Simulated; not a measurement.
According to PBEsol (plane waves, PAW), TaN in the rock salt structure (Fm-3m) relaxes to a = 4.375 Å. Ta has 6 nearest neighbours from 2.19 Å (octahedral); N has 6 nearest neighbours from 2.19 Å (octahedral). Its formation energy from the elements is -1.04 eV/atom, with no fitted shifts.

Electronic character: metallic (no gap). Gap from PBEsol with spin–orbit coupling: none (metallic).

An equation-of-state fit gives a bulk modulus of 357 GPa. The relaxed-ion elastic constants in GPa are C11 = 791, C12 = 141, C44 = 68.3. The elastic constants imply a Debye temperature near 452 K. The highest mode at Γ lies at 411 cm⁻¹.

This is a known high-temperature phase of the composition, computed here at zero pressure and temperature. Symmetry was held in the PBEsol relaxation; whether a distortion lowers the energy is not shown. The run is not spin-polarised. As this level gives no gap, shear constants depend on the k-mesh and smearing (Fermi–Dirac, 0.1 eV here). As this level gives no gap, phonon frequencies hold no LO–TO term and depend on the k-mesh and smearing (Fermi–Dirac, 0.1 eV here). The references are the lowest solids computed at this level, not always the standard phases (solids in place of the gases). Scalar-relativistic: spin–orbit coupling is off unless named, which matters more the heavier the elements.

Potentials: the earlier of the program's two PAW sets. The files were generated under PBE; for other functionals the program regenerates the frozen cores, and for LDA and PBEsol the local potential too.
